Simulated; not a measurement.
The end point of a relaxation of Fe2Si. Level of theory: r2SCAN (plane waves to 500 eV, PAW, scalar-relativistic).

```cif
data_Fe2Si
_chemical_formula_sum 'Fe2 Si1'
_space_group_name_H-M_alt 'P 1'
_space_group_IT_number 1
_cell_length_a 3.70829
_cell_length_b 3.70829
_cell_length_c 2.93818
_cell_angle_alpha 90.000
_cell_angle_beta 90.000
_cell_angle_gamma 90.000
loop_
_space_group_symop_operation_xyz
  'x, y, z'
loop_
_atom_site_label
_atom_site_type_symbol
_atom_site_fract_x
_atom_site_fract_y
_atom_site_fract_z
_atom_site_occupancy
Fe1 Fe 0.00000 0.50000 0.50000 1
Fe2 Fe 0.50000 0.00000 0.50000 1
Si1 Si 0.50000 0.50000 0.00000 1
```

Find the space group and the Wyckoff positions (tolerance 0.01 Å).

Space group P4/mmm (No. 123); a = 3.7083 Å, b = 3.7083 Å, c = 2.9382 Å, α = 90.00°, β = 90.00°, γ = 90.00°

```csv
atom,site,symmetry,x,y,z
Fe,2e,mmm.,0.0000,0.5000,0.5000
Si,1c,4/mmm,0.5000,0.5000,0.0000
```

Give the shortest distances between elements (the closest pairs, up to four, under 3.6 Å).

Fe–Si 2.37 Å; Fe–Fe 2.62 Å; Si–Si 2.94 Å.

| Property | Result |
|---|---|
| Volume per atom | 13.47 Å³ |
| Band gap | no gap (metallic) |
| Density of states at the Fermi level | about 0.54 states/eV/atom (0.05 eV Fermi–Dirac broadening, 13×13×16 k-mesh) |
| Magnetic moment | net 1.46 μB/atom, ferromagnetic |

Spin state reached: ferromagnetic (net 1.46 μB/atom), from parallel starting moments; other spin orders were not run from this start. r2SCAN tends to overstate moments in metals.

The run could not lose the symmetry of its start.

All atoms sit on sites fixed by symmetry, so only the cell could relax.

The first start was generated by a random draw of sites in a space group. Materials Project lists a structure of Fe2Si in the same space group, P4/mmm (No. 123); the sites were not compared with it, nor with measured phases.
